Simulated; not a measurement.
MgSe: computed property card

MgSe:
Space group F-43m (No. 216); a = b = c = 5.9537 Å, α = β = γ = 90.00°

```tsv
atom	site	symmetry	x	y	z
Se	4c	-43m	0.2500	0.2500	0.2500
Mg	4a	-43m	0.0000	0.0000	0.0000
```
(The calculation used a cell of 2 atoms; values per cell refer to that cell.)

Space group F-43m (No. 216), zinc blende; conventional cell a = b = c = 5.954 Å, α = β = γ = 90.00°.

Method: HSE06 (plane waves, PAW). The cell and atoms are relaxed at this level. Other levels are named where they apply.

### Cell and energy

Volume per atom: 26.38 Å³
Density: 3.25 g/cm³

### Electronic structure

* **Band gap**: 3.60 eV (direct)
* **Valence-band maximum**: at Γ
* **Conduction-band minimum**: at Γ

### Mechanics

- Bulk modulus (Birch–Murnaghan fit) = 48.9 GPa
- Pressure derivative B′ = 4.0

### Charges

- Bader charges: Se -1.63, Mg +1.63 e

The cell is a constructed one: a structure type filled with these elements; the Crystallography Open Database copy checked does not list it. COD files the formula under space group No. 225. Its standing as an ambient phase is unchecked. The cell was relaxed with HSE06 under the symmetry of its start; whether a distortion lowers the energy is not shown. The hybrid was solved on a coarse mesh, the path and, where they were found, the r²SCAN edge points; its band edges are the extreme levels among these. Scalar-relativistic: spin–orbit coupling is off unless named, which matters more the heavier the elements.

Potentials: the later of the program's two PAW sets.
